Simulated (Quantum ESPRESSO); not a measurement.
```
CELL_PARAMETERS angstrom
      7.54401     0.00000     0.00000
     -3.77200     6.53330     0.00000
      0.00000     0.00000     4.37168
ATOMIC_POSITIONS crystal
  La 0.66667 0.33333 0.75000
  La 0.33333 0.66667 0.25000
  Cl 0.61034 0.69642 0.75000
  Cl 0.38966 0.30358 0.25000
  Cl 0.91392 0.61034 0.25000
  Cl 0.08608 0.38966 0.75000
  Cl 0.30358 0.91392 0.75000
  Cl 0.69642 0.08608 0.25000
```
Geometry: a computed entry of the Materials Project; it was not checked against measured cells. It is LaCl3 in P6₃/m; whether this form has been observed was not checked. Stability against distortions was not tested. The run has no spin polarisation.

A lattice sum over point charges, one formal value an element (La +3, Cl -1), with no Sternheimer factor, costs far less than a self-consistent run. Taken along the main axis of each site's self-consistent tensor, it gives:

```csv
site,"V along that axis, point charges (a.u.)"
"La (atoms 1, 2)",0.006
"Cl (atoms 3, 4, 5, 6, 7, 8)",-0.027
```

Question: How do the values of PBE PAW (JTH datasets; density from pw.x of a modified build of Quantum ESPRESSO, gradients reconstructed from it by a script) compare?

Answer: 
| site | Vzz, PAW (a.u.) | PAW over point charges |
|---|---|---|
| La | -0.399 | -65 |
| Cl | -0.431 | 16 |
Along that axis the sign differs on La.  Cores are frozen. Against all-electron runs on small test molecules, this scheme's |Vzz| missed by −3 to −9 % on Cl. La had no test against all-electron runs. Spin–orbit coupling is left out, a limit on La.
